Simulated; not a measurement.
Is this ScPbS4 stable against decomposition?

Computed with DFT PBE, scalar-relativistic, plane waves, PAW. All cells share a 420 eV cutoff and Γ-centred k meshes spaced at most about 0.3 Å⁻¹ (about 0.25 or finer for metals, 2π included). No spin polarisation.

The zero of energy is the elements' standard structures at the same level; no fitted shifts are applied.

Temperature and zero-point effects are left out. These runs have no spin–orbit coupling, which can matter for Pb. In ScPbS4 F-43m an odd number of electrons in the primitive cell allows no gap without spin; a larger cell or a magnetic state could open one. A magnetic state wasn't ruled out in cells without spin, among them ScPbS4 F-43m. The reference form of S is held partly by dispersion forces, which this level lacks.

The competitors are the elements and 9 reference phases of this chemical system (from databases or known types, among them PbS, PbS2, Sc2PbS4, Sc2S3, Sc5Pb3, Sc6Pb5, ScPb, ScPb3), relaxed at the same level; other known phases may be missing.

The candidate was reached from: CaLaAl4 type (F-43m).

```xyz
6
Lattice="0.0000 3.8901 3.8901 3.8901 0.0000 3.8901 3.8901 3.8901 0.0000" Properties=species:S:1:pos:R:3 pbc="T T T"
Sc    0.0000    0.0000    0.0000
Pb    5.8351    5.8351    5.8351
S     2.9009    2.9009    2.9009
S     2.9009    4.8792    4.8792
S     4.8792    4.8792    2.9009
S     4.8792    2.9009    4.8792
```

**Question.** Where does it stand against these competitors?

**Answer.** Not stable. Its formation energy is 0.326 eV/atom. The lowest competing mixture at this composition is this:

```json
{"phase": "S", "space group": "-", "source": "element", "share of atoms": "0.2500", "ΔE_f (eV/atom)": "-0.0011"}
{"phase": "PbS", "space group": "Fm-3m (No. 225)", "source": "COD", "share of atoms": "0.3333", "ΔE_f (eV/atom)": "-0.550"}
{"phase": "Sc2S3", "space group": "Fddd (No. 70)", "source": "Materials Project", "share of atoms": "0.4167", "ΔE_f (eV/atom)": "-1.936"}
```

The lowest database cell of S (-0.0011) lies slightly below the reference, hence the non-zero entry.

The mixture lies at -0.990 eV/atom, and the candidate lies 1.32 eV/atom above it. The candidate matches no cell in the subsets of the Crystallography Open Database and the Materials Project at hand. A phase this far over the hull is unlikely to be made.
